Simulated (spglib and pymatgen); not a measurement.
Here is the system:

```cif
data_Ge12Ir3
_chemical_formula_sum 'Ge12 Ir3'
_space_group_name_H-M_alt 'P 1'
_space_group_IT_number 1
_cell_length_a 6.23473
_cell_length_b 6.23473
_cell_length_c 7.79996
_cell_angle_alpha 90.000
_cell_angle_beta 90.000
_cell_angle_gamma 120.000
loop_
_space_group_symop_operation_xyz
  'x, y, z'
loop_
_atom_site_label
_atom_site_type_symbol
_atom_site_fract_x
_atom_site_fract_y
_atom_site_fract_z
_atom_site_occupancy
Ge1 Ge 0.00000 0.61598 0.66667 1
Ge2 Ge 0.38402 0.38402 0.00000 1
Ge3 Ge 0.61598 0.00000 0.33333 1
Ge4 Ge 0.00000 0.07452 0.66667 1
Ge5 Ge 0.92548 0.92548 0.00000 1
Ge6 Ge 0.07452 0.00000 0.33333 1
Ge7 Ge 0.78043 0.26152 0.88278 1
Ge8 Ge 0.73848 0.51891 0.21611 1
Ge9 Ge 0.48109 0.21957 0.54945 1
Ge10 Ge 0.26152 0.78043 0.11722 1
Ge11 Ge 0.51891 0.73848 0.78389 1
Ge12 Ge 0.21957 0.48109 0.45055 1
Ir1 Ir 0.68300 0.68300 0.50000 1
Ir2 Ir 0.31700 0.00000 0.83333 1
Ir3 Ir 0.00000 0.31700 0.16667 1
```

Task: Find the space group, the conventional cell and the occupied Wyckoff positions.

Result: Trigonal, point group 32, Pearson symbol hP15; the primitive cell holds 15 atoms. Sites, in one of the equivalent choices of origin:

Space group P3₁21 (No. 152); a = 6.2347 Å, b = 6.2347 Å, c = 7.8000 Å, α = 90.00°, β = 90.00°, γ = 120.00°

| atom | site | symmetry | x | y | z |
|---|---|---|---|---|---|
| Ge | 3a | .2. | 0.3840 | 0.3840 | 0.0000 |
| Ge | 3a | .2. | 0.9255 | 0.9255 | 0.0000 |
| Ge | 6c | 1 | 0.2196 | 0.4811 | 0.4506 |
| Ir | 3b | .2. | 0.6830 | 0.6830 | 0.5000 |

The structure is the DFT-relaxed one (GGA, GGA+U or r2SCAN) of Materials Project entry mp-489. (spglib and pymatgen; tolerance 0.01 Å.)
